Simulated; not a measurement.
Na₃SbSe₄:
```xyz
8
Lattice="-3.6354 3.6354 3.6354 3.6354 -3.6354 3.6354 3.6354 3.6354 -3.6354" Properties=species:S:1:pos:R:3 pbc="T T T"
Na     0.0000     3.6354     0.0000
Na     3.6354     0.0000     0.0000
Na     0.0000     0.0000     3.6354
Sb     0.0000     0.0000     0.0000
Se     1.4360     1.4360    -1.4360
Se     1.4360    -1.4360     1.4360
Se     2.1994     2.1994     2.1994
Se    -1.4360     1.4360     1.4360
```

Relaxed with LDA. Special points in fractions of this cell's reciprocal vectors: Γ (0.000, 0.000, 0.000); H (0.500, -0.500, 0.500); N (0.000, 0.000, 0.500); P (0.250, 0.250, 0.250).

Question: List the band energies nearest the valence-band maximum at these points for LDA (plane waves, PAW).

Answer: In eV from the valence-band maximum; about four levels below and three above (degenerate sets whole), none deeper than 8.9 eV; points with the same levels are listed once.

```csv
k,below,above
Γ,-0.69 -0.69 -0.58 -0.58 -0.58,1.19 3.47 4.07 4.07
H,-2.17 -2.17 -2.17 0.00 0.00 0.00,0.76 2.87 2.87 2.87
N,-1.13 -1.05 -0.87 -0.62,1.50 2.62 3.33
P,-1.55 -1.55 -1.55 -1.22 -1.22 -1.22,1.20 2.95 2.95 2.95
```

Space group I-43m. The first step of the workflow began from a Materials Project structure, measured or hypothetical; the Crystallography Open Database files this formula in space group No. 217, but the cells were not matched. Whether it is the stable phase at ambient conditions was not checked. Symmetry was held in the LDA relaxation; of distortions, only those at the zone centre were tested. Spin–orbit coupling is left out wherever it is not named.

Potentials: the later of the program's two PAW sets.
